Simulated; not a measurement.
A relaxation computed with an electronic-structure code, from input to last step.

```yaml
crystal:
  lattice:
    - [5.7964201805, 0.0, 0.0]
    - [-2.8982100903, 5.0198471274, 0.0]
    - [0.0, 0.0, 7.9544306801]
  atoms:
    - { symbol: K, position: [0.0, 0.0, 0.2249852666] }
    - { symbol: Sr, position: [0.5, 0.0, 0.5] }
    - { symbol: Sr, position: [0.0, 0.5, 0.5] }
    - { symbol: Sr, position: [0.5, 0.5, 0.5] }
basis:
  ecutwfc: 420
kpoints:
  mp_grid: { grid: [3, 3, 2] }
hamiltonian:
  xc: pbe
scf:
  occupations: { method: gaussian, width: 0.1 }
  lower_state_search: "off"
output:
  forces: true
  stress: true
  eigenvalues: true
relax:
  adjacent_minimum: "off"
  f_tol: 0.04
  max_steps: 70
  cell: { stress_tol: 0.4 }
```

```bash
dft run input.yaml --threads 1 --pin off --max-ram 2560MiB --backend cpu --events-out ev --progress --plain --runs-dir out
```

Theory: DFT PBE, scalar-relativistic, plane waves, PAW.

Of 20 frames 10 are shown, positions in Å and forces in eV/Å; the SCF threshold varies from step to step. Steps run on the plane waves of an earlier cell, with a Pulay correction in the pressure. The basis is chosen afresh for the last frame, the zero of the energies, and at times for earlier ones too; energy and pressure step there, also at an unchanged geometry. Here that happened at step 17 (-36 meV/atom, 0.8 GPa); the frames before carry an error of that size.

```xyz
4
Lattice="5.7964 0.0000 0.0000 -2.8982 5.0198 0.0000 0.0000 0.0000 7.9544" Properties=species:S:1:pos:R:3:forces:R:3 pbc="T T T" step=1 free_energy_over_end_meV_per_atom=1722.99 pressure_GPa=7.39
K     0.0000    0.0000    1.7896    0.0000    0.0000   -1.7995
Sr    2.8982    0.0000    3.9772    0.0000    0.0000    0.5999
Sr   -1.4491    2.5099    3.9772    0.0000    0.0000    0.5999
Sr    1.4491    2.5099    3.9772    0.0000    0.0000    0.5999
4
Lattice="6.3686 0.0000 0.0000 -3.1843 5.5154 0.0000 0.0000 0.0000 7.9618" Properties=species:S:1:pos:R:3:forces:R:3 pbc="T T T" step=3 free_energy_over_end_meV_per_atom=1049.84 pressure_GPa=3.55
K     0.0000    0.0000    1.4990    0.0000    0.0000   -0.7051
Sr    3.1843    0.0000    4.0783    0.0000    0.0000    0.2351
Sr   -1.5921    2.7577    4.0783    0.0000    0.0000    0.2351
Sr    1.5921    2.7577    4.0783    0.0000    0.0000    0.2351
4
Lattice="6.9440 0.0000 0.0000 -3.4720 6.0136 0.0000 0.0000 0.0000 7.5790" Properties=species:S:1:pos:R:3:forces:R:3 pbc="T T T" step=5 free_energy_over_end_meV_per_atom=686.46 pressure_GPa=1.79
K     0.0000    0.0000    1.3222    0.0000    0.0000   -0.4118
Sr    3.4720    0.0000    3.9171    0.0000    0.0000    0.1373
Sr   -1.7360    3.0068    3.9171    0.0000    0.0000    0.1373
Sr    1.7360    3.0068    3.9171    0.0000    0.0000    0.1373
4
Lattice="7.4730 0.0000 0.0000 -3.7365 6.4718 0.0000 0.0000 0.0000 6.8833" Properties=species:S:1:pos:R:3:forces:R:3 pbc="T T T" step=7 free_energy_over_end_meV_per_atom=456.50 pressure_GPa=0.47
K     0.0000    0.0000    1.0075    0.0000    0.0000   -0.2424
Sr    3.7365    0.0000    3.6220    0.0000    0.0000    0.0808
Sr   -1.8682    3.2359    3.6220    0.0000    0.0000    0.0808
Sr    1.8682    3.2359    3.6220    0.0000    0.0000    0.0808
4
Lattice="7.7066 0.0000 0.0000 -3.8533 6.6741 0.0000 0.0000 0.0000 6.0968" Properties=species:S:1:pos:R:3:forces:R:3 pbc="T T T" step=9 free_energy_over_end_meV_per_atom=323.07 pressure_GPa=-0.16
K     0.0000    0.0000    0.7017    0.0000    0.0000   -0.1741
Sr    3.8533    0.0000    3.2717    0.0000    0.0000    0.0580
Sr   -1.9266    3.3370    3.2717    0.0000    0.0000    0.0580
Sr    1.9266    3.3370    3.2717    0.0000    0.0000    0.0580
4
Lattice="7.8652 0.0000 0.0000 -3.9326 6.8114 0.0000 0.0000 0.0000 4.9300" Properties=species:S:1:pos:R:3:forces:R:3 pbc="T T T" step=12 free_energy_over_end_meV_per_atom=149.93 pressure_GPa=-0.57
K     0.0000    0.0000    0.4616    0.0000    0.0000   -0.1314
Sr    3.9326    0.0000    2.6809    0.0000    0.0000    0.0438
Sr   -1.9663    3.4057    2.6809    0.0000    0.0000    0.0438
Sr    1.9663    3.4057    2.6809    0.0000    0.0000    0.0438
4
Lattice="7.8625 0.0000 0.0000 -3.9313 6.8091 0.0000 0.0000 0.0000 4.1628" Properties=species:S:1:pos:R:3:forces:R:3 pbc="T T T" step=14 free_energy_over_end_meV_per_atom=54.46 pressure_GPa=-0.50
K     0.0000    0.0000    0.3529    0.0000    0.0000   -0.0993
Sr    3.9313    0.0000    2.2760    0.0000    0.0000    0.0331
Sr   -1.9656    3.4046    2.2760    0.0000    0.0000    0.0331
Sr    1.9656    3.4046    2.2760    0.0000    0.0000    0.0331
4
Lattice="7.7658 0.0000 0.0000 -3.8829 6.7254 0.0000 0.0000 0.0000 4.1113" Properties=species:S:1:pos:R:3:forces:R:3 pbc="T T T" step=16 free_energy_over_end_meV_per_atom=49.48 pressure_GPa=0.04
K     0.0000    0.0000    0.2228    0.0000    0.0000    0.0077
Sr    3.8829    0.0000    2.2897    0.0000    0.0000   -0.0026
Sr   -1.9414    3.3627    2.2897    0.0000    0.0000   -0.0026
Sr    1.9414    3.3627    2.2897    0.0000    0.0000   -0.0026
4
Lattice="7.9147 0.0000 0.0000 -3.9573 6.8543 0.0000 0.0000 0.0000 4.1224" Properties=species:S:1:pos:R:3:forces:R:3 pbc="T T T" step=18 free_energy_over_end_meV_per_atom=2.53 pressure_GPa=0.34
K     0.0000    0.0000    0.2606    0.0000    0.0000   -0.0234
Sr    3.9573    0.0000    2.2835    0.0000    0.0000    0.0078
Sr   -1.9787    3.4272    2.2835    0.0000    0.0000    0.0078
Sr    1.9787    3.4272    2.2835    0.0000    0.0000    0.0078
4
Lattice="8.0758 0.0000 0.0000 -4.0379 6.9938 0.0000 0.0000 0.0000 4.1372" Properties=species:S:1:pos:R:3:forces:R:3 pbc="T T T" step=20 free_energy_over_end_meV_per_atom=0.00 pressure_GPa=-0.09
K     0.0000    0.0000    0.2415    0.0000    0.0000   -0.0063
Sr    4.0379    0.0000    2.2984    0.0000    0.0000    0.0021
Sr   -2.0189    3.4969    2.2984    0.0000    0.0000    0.0021
Sr    2.0189    3.4969    2.2984    0.0000    0.0000    0.0021
```

The start is a random arrangement. At the end the space group is P6/mmm (tolerance 0.05 Å).

It took 51 s on 1 thread of Intel(R) Xeon(R) Platinum 8488C (Sapphire Rapids), with other jobs on the host, peak memory 0.42 GiB.

The k mesh is coarse.